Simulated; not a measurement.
A starting guess for ZrO$_{2}$:

```xyz
3
Lattice="0.0000 2.5371 2.5371 2.5371 0.0000 2.5371 2.5371 2.5371 0.0000" Properties=species:S:1:pos:R:3 pbc="T T T"
Zr     0.0000     0.0000     0.0000
O      1.2686     1.2686     1.2686
O      3.8057     3.8057     3.8057
```

Question: What pressure does plane-wave PAW PBEsol find here?

Answer: -1.5 GPa.

Question: Cell and atoms are relaxed under the start's symmetry. What changes?

Answer: The volume shrinks by 0.6 % and the energy changes by 0 meV/atom; space group Fm-3m. Structure at the end of this first relaxation, on an 8×8×8 k-mesh:
```xyz
3
Lattice="0.0000 2.5322 2.5322 2.5322 0.0000 2.5322 2.5322 2.5322 0.0000" Properties=species:S:1:pos:R:3 pbc="T T T"
Zr     0.0000     0.0000     0.0000
O      1.2661     1.2661     1.2661
O      3.7983     3.7983     3.7983
```

This is a known high-temperature phase of the composition, computed here at zero pressure and temperature. The cell was relaxed with PBEsol under the symmetry of its start; whether a distortion lowers the energy is not shown. The run is not spin-polarised.

Potentials: the later of the program's two PAW sets.
